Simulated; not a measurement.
RbAlF4:
```cif
data_AlF4Rb
_chemical_formula_sum 'Rb1 Al1 F4'
_space_group_name_H-M_alt 'P4/mmm'
_space_group_IT_number 123
_space_group_name_Hall '-P 4 2'
_cell_length_a 3.71927
_cell_length_b 3.71927
_cell_length_c 6.40996
_cell_angle_alpha 90.000
_cell_angle_beta 90.000
_cell_angle_gamma 90.000
loop_
_atom_site_label
_atom_site_type_symbol
_atom_site_symmetry_multiplicity
_atom_site_Wyckoff_symbol
_atom_site_fract_x
_atom_site_fract_y
_atom_site_fract_z
_atom_site_occupancy
Rb1 Rb 1 a 0.00000 0.00000 0.00000 1
Al1 Al 1 d 0.50000 0.50000 0.50000 1
F1 F 2 h 0.50000 0.50000 0.22183 1
F2 F 2 e 0.00000 0.50000 0.50000 1
```

Relaxed at zero pressure with DFT-PBE with PAW potentials.

**Question.** The volume is lowered by 3 % and shape and atoms relax at that volume. What pressure results, and how do the axes share the change?

**Answer.** 1.7 GPa; a -0.7 %, b -0.7 %, c -1.5 %; the energy rises by 2 meV/atom.

**Question.** The gap sampled on the k-mesh is 6.86 eV before. And after?

**Answer.** 7.03 eV.

**Question.** Give the new structure.

**Answer.** 
Space group P4/mmm (No. 123); a = 3.6914 Å, b = 3.6914 Å, c = 6.3120 Å, α = 90.00°, β = 90.00°, γ = 90.00°

```json
[
 {"atom": "Rb", "site": "1a", "symmetry": "4/mmm", "x": "0.0000", "y": "0.0000", "z": "0.0000"},
 {"atom": "Al", "site": "1d", "symmetry": "4/mmm", "x": "0.5000", "y": "0.5000", "z": "0.5000"},
 {"atom": "F", "site": "2h", "symmetry": "4mm", "x": "0.5000", "y": "0.5000", "z": "0.2182"},
 {"atom": "F", "site": "2e", "symmetry": "mmm.", "x": "0.0000", "y": "0.5000", "z": "0.5000"}
]
```

The phase is kept; no other phase was compared at this pressure.

The workflow started from a Materials Project entry (that database holds measured and hypothetical structures alike); the Crystallography Open Database files this formula in space group No. 123, but the cells were not matched. Its standing as an ambient phase is unchecked. The cell was relaxed with PBE under the symmetry of its start; its stability against distortions is not shown here. Spin–orbit coupling is left out wherever it is not named.

Potentials: the later of the program's two PAW sets.
